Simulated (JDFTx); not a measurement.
CdAu(001) slab cut from bulk CdAu (space group Pmma, indices of the conventional cell, lattice of the Materials Project entry mp-1404, not re-optimised): 6 atoms in 6 planes, a 1x1 cell of 14.50 Å² (|a| = 3.035, |b| = 4.777 Å), 7.2 Å between the outermost planes, Cd outermost, slab composition Cd4Au2, cell height 23.2 Å, 8×4×1 k mesh, Fermi smearing 0.01 Ha, no spin polarisation. Whether this polymorph is the ambient one wasn't checked.

Method: PBE, GBRV ultrasoft potentials, plane waves to 20/100 Ha, in a modified build of JDFTx. Vacuum. The outer atoms relax from bulk positions, keeping the cell's symmetry; the lattice is not PBE's own optimum in this code, and that strain can shift the moves by a few hundredths of an ångström. Input:

```
lattice \
  5.7345817951 0.0000000000 0.0000000000 \
  0.0000000000 9.0268437521 0.0000000000 \
  0.0000000000 0.0000000000 43.8416460913
coords-type Lattice
ion Au 0.5000000000 0.2500000000 -0.0409567130 0
ion Au 0.5000000000 0.7500000000 0.0409567130 0
ion Cd 0.0000000000 0.2500000000 -0.1544150530 1
ion Cd 0.0000000000 0.7500000000 -0.0702638260 0
ion Cd 0.0000000000 0.2500000000 0.0702638260 0
ion Cd 0.0000000000 0.7500000000 0.1544150530 1
ion-species pseudo/au_pbe_v1.upf
ion-species pseudo/cd_pbe_v1.upf
elec-cutoff 20 100
elec-ex-corr gga-PBE
coulomb-interaction Slab 001
coulomb-truncation-embed 0 0 0
kpoint-folding 8 4 1
elec-smearing Fermi 0.01
lcao-params 10
elec-n-bands 47
electronic-scf nIterations 100 energyDiffThreshold 1e-07
ionic-minimize nIterations 10 energyDiffThreshold 1e-5 knormThreshold 4e-4
dump-name vac.$VAR
dump End State Ecomponents EigStats BandEigs Forces ElecDensity IonicPositions Fillings Kpoints Dtot
```

**Question.** How far do the free atoms of the upper face move along the normal, and how much energy is released?

**Answer.** Cd (atom 6) 0.10 Å (positive: outward). The free energy falls by 0.012 eV per cell, 7 mJ/m².
